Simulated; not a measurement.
CdO (rock salt, Fm-3m), the unnamed program at the r²SCAN level (PAW), all energies at zero smearing, with the estimated change up to a 700 eV cutoff added, with one set of potentials and settings (totals compare only within such a set). Cell of 2 atoms (1 O, 1 Cd): -8836.683 eV.

```
element                            reference phase  E (eV/atom)
-------  -----------------------------------------  -----------
O        C2/m, 4 atoms in the cell, spin-polarised    -566.0281
Cd                   P6_3/mmc, 2 atoms in the cell   -8268.1834
```

Formation energy per atom, worked out: (-8836.683 − 1×(-566.0281) − 1×(-8268.1834))/2 = -1.236 eV/atom (-119 kJ per mol of atoms), at 0 K, without zero-point energy or fitted corrections.

The cell was relaxed with r²SCAN under the symmetry of its start; phonons on a q-mesh show no instability. The volume moved by 20 % from the start of the relaxation. The references are the lowest solids computed at this level, not always the standard phases (solids in place of the gases).

Potentials: the later of the program's two PAW sets.
